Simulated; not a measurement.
Rb2S (anti-fluorite, space group No. 225) at seven volumes, r²SCAN (plane waves, PAW), scaled uniformly. One row is withheld.

| V (Å³/atom) | P (GPa) | gap on the k-mesh (eV) |
|---|---|---|
| 35.576 | 2.04 | 2.56 |
| 36.749 | 1.24 | 2.49 |
| 37.922 | 0.57 | 2.42 |
| 39.095 | 0.00 | 2.36 |
| 40.268 | -0.48 | 2.30 |
| 41.441 | -0.90 | 2.24 |
| 42.613 | ? | ? |

Q: Fit the shown pressures and predict the withheld one.

A: P = (3/2)B₀(x^(7/2) − x^(5/2))[1 + (3/4)(B′ − 4)(x − 1)] with x = (V₀/V)^(2/3). Least squares on the six rows gives V₀ = 39.094 Å³/atom, B₀ = 17.5 GPa, B′ = 4.45. At V = 42.613, x = 0.9442 and P = -1.25 GPa. The run itself gave -1.24 GPa.

Q: Do the same for the gap.

A: A parabola in y = ln(V/V₀) gives E_g = 2.36 + (-2.1)y + (1)y² eV; at y = 0.0862 that is 2.19 eV. The run gave 2.18 eV. The y² coefficient is mostly noise from the rounding of the tabulated gaps and says nothing firm about the curvature; the slope is well determined.

Space group Fm-3m (anti-fluorite). The first step of the workflow began from a Materials Project structure, measured or hypothetical; the Crystallography Open Database files this formula in space group No. 225, but the cells were not matched. Whether it is the stable phase at ambient conditions was not checked. Symmetry was held in the r²SCAN relaxation; its stability against distortions is not shown here. Scalar-relativistic: spin–orbit coupling is off unless named, which matters more the heavier the elements.

Potentials: the later of the program's two PAW sets.
